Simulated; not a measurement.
The relaxed structure here is a generated cell of Cr: the first start was made by placing the elements on the sites of a structure type, and the end was not matched to a known phase here, so it may be hypothetical. Known forms of Cr include space group No. 229.

One stationary structure of Cr. The numbers are results of PBE (plane waves to 420 eV, PAW, scalar-relativistic), not measurements.

```cif
data_Cr2
_chemical_formula_sum 'Cr2'
_space_group_name_H-M_alt 'P 1'
_space_group_IT_number 1
_cell_length_a 3.40545
_cell_length_b 3.40545
_cell_length_c 3.40545
_cell_angle_alpha 97.388
_cell_angle_beta 97.388
_cell_angle_gamma 137.974
loop_
_space_group_symop_operation_xyz
  'x, y, z'
loop_
_atom_site_label
_atom_site_type_symbol
_atom_site_fract_x
_atom_site_fract_y
_atom_site_fract_z
_atom_site_occupancy
Cr1 Cr 0.75000 0.25000 0.50000 1
Cr2 Cr 0.00000 0.00000 0.00000 1
```

### Question
Find the space group and the Wyckoff positions (tolerance 0.01 Å).

### Answer
Space group I4₁/amd, origin choice 1 (No. 141); a = b = 4.4958 Å, c = 2.4423 Å, α = β = γ = 90.00°

```csv
atom,site,symmetry,x,y,z
Cr,4a,-4m2,0.0000,0.0000,0.0000
```

This is the AFLOW prototype A_tI4_141_a (A5, as in Sn).

### Question
Give the shortest distances between elements (the closest pairs, up to four, under 3.6 Å).

### Answer
Cr–Cr 2.33 Å.

Volume per atom: 12.34 Å³
Band gap: zero (metallic)
Density of states at the Fermi level: about 1.4 states/eV/atom (0.05 eV Fermi–Dirac broadening, 21×21×21 k-mesh)
Magnetic moment: zero (the starting moments vanished)

No spin polarisation in the result: the starting moments vanished. A magnetic state may lie lower.

The run could not lower the symmetry of its start; a shaken copy of this end point relaxes with PBE to Im-3m (No. 229), 0.74 eV/atom lower.
